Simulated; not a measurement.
SrVHO2:
```
CELL_PARAMETERS angstrom
      3.84582     0.00000     0.00000
      0.00000     3.84582     0.00000
      0.00000     0.00000     3.63164
ATOMIC_POSITIONS crystal
  Sr 0.50000 0.50000 0.50000
  V  0.00000 0.00000 0.00000
  O  0.50000 0.00000 0.00000
  O  0.00000 0.50000 0.00000
  H  0.00000 0.00000 0.50000
```

Relaxed with PBEsol. Special points in fractions of this cell's reciprocal vectors: Γ (0.000, 0.000, 0.000); X (0.000, 0.500, 0.000); M (0.500, 0.500, 0.000); Z (0.000, 0.000, 0.500); R (0.000, 0.500, 0.500); A (0.500, 0.500, 0.500).

**Question.** List the band energies nearest the Fermi level at these points for the non-magnetic state in PBEsol with spin–orbit coupling in a plane-wave PAW code.

**Answer.** In eV from the Fermi level; about four levels below and three above (degenerate sets whole), none deeper than 8.9 eV; points with the same levels are listed once.

```json
[
 {"k": "Γ", "below": "-0.57 -0.57 -0.54 -0.54", "above": "1.52 1.52 2.23 2.23"},
 {"k": "X", "below": "-5.12 -5.12 -0.38 -0.38", "above": "0.96 0.96 1.22 1.22"},
 {"k": "M", "below": "-5.82 -5.82 -5.82 -5.82 -3.19 -3.19", "above": "1.21 1.21 1.24 1.24"},
 {"k": "Z", "below": "-0.93 -0.93 -0.75 -0.75", "above": "0.04 0.04 1.56 1.56"},
 {"k": "R", "below": "-2.97 -2.97 -1.48 -1.48", "above": "0.01 0.01 0.92 0.92"},
 {"k": "A", "below": "-5.21 -5.21 -3.05 -3.05", "above": "0.32 0.32 1.01 1.01"}
]
```

Space group P4/mmm. The start of the workflow was typed in or built on a structure type; neither database checked (COD, Materials Project) lists it. Symmetry was held in the PBEsol relaxation; whether a distortion lowers the energy is not shown. The workflow began spin-polarised and lost its moments. No Hubbard U is applied. The metallic bands are those of the non-magnetic state, not of the real compound: SrVO2H is known as an antiferromagnetic insulator, and this cell with a single V atom can't hold antiferromagnetic order.

Potentials: the earlier of the program's two PAW sets. The files were generated under PBE; for other functionals the program regenerates the frozen cores, and for LDA and PBEsol the local potential too.
